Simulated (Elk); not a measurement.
**Compton profiles of YIn (Pm-3m)**

```
CELL_PARAMETERS angstrom
3.81000 0.00000 0.00000
0.00000 3.81000 0.00000
0.00000 0.00000 3.81000
ATOMIC_POSITIONS crystal
Y 0.50000 0.50000 0.50000
In 0.00000 0.00000 0.00000
```

Computed, not measured; unless marked otherwise by PBEsol, all-electron APW+lo in Elk 11.2.3 with local patches, scalar-relativistic. k mesh 8×8×8, Fermi-Dirac smearing of 0.027 eV, RKmax 7.5. Cell and positions are as listed in the database, not relaxed.

The momentum density of the 30 electrons in bands (cores left out) is summed up to 8 bohr⁻¹ and integrated over planes: J(p) = ∬ ρ(p) d²p⊥, in electrons a cell per bohr⁻¹, impulse approximation, no correlation correction.

Q: What are the directional profiles (Cartesian directions)?

A: 

| p (bohr⁻¹) | J[100] | J[110] | J[111] |
| --- | --- | --- | --- |
| 0.00 | 11.628 | 11.259 | 11.128 |
| 0.25 | 10.710 | 10.803 | 10.833 |
| 0.50 | 9.105 | 9.212 | 9.284 |
| 0.75 | 6.823 | 6.884 | 6.732 |
| 1.00 | 5.340 | 5.251 | 5.391 |
| 1.25 | 4.318 | 4.349 | 4.334 |
| 1.50 | 3.424 | 3.433 | 3.406 |
| 1.75 | 2.691 | 2.703 | 2.661 |
| 2.00 | 2.103 | 2.099 | 2.113 |
| 2.25 | 1.613 | 1.598 | 1.621 |
| 2.50 | 1.208 | 1.220 | 1.213 |
| 2.75 | 0.913 | 0.915 | 0.913 |
| 3.00 | 0.694 | 0.692 | 0.694 |
| 3.25 | 0.524 | 0.519 | 0.517 |
| 3.50 | 0.387 | 0.390 | 0.388 |
| 3.75 | 0.293 | 0.293 | 0.294 |
| 4.00 | 0.224 | 0.223 | 0.224 |

Q: How many electrons have |p| along the first direction under 4 bohr⁻¹?

A: Twice the area under J[100] is 28.04 (the cutoff trims the planes, and the coarse grid in p adds an error of a per cent or so) of 30; the rest lies at higher momentum, in the tails that orthogonality to the cores and any tightly bound shells give, or beyond the cutoff.

Known limits: this read-out of Elk was held against a second program or published values on a few crystals only; momentum cutoff trims the tails of tight shells; anisotropy of a metal carries mesh noise.

The Elk run behind this (2 atoms in its input, one SCF iteration) took 1.7 min of wall time on one thread of Arm Neoverse V1. Launch command: `OMP_NUM_THREADS=1 elk`. The host was shared with other jobs, which can slow a run.
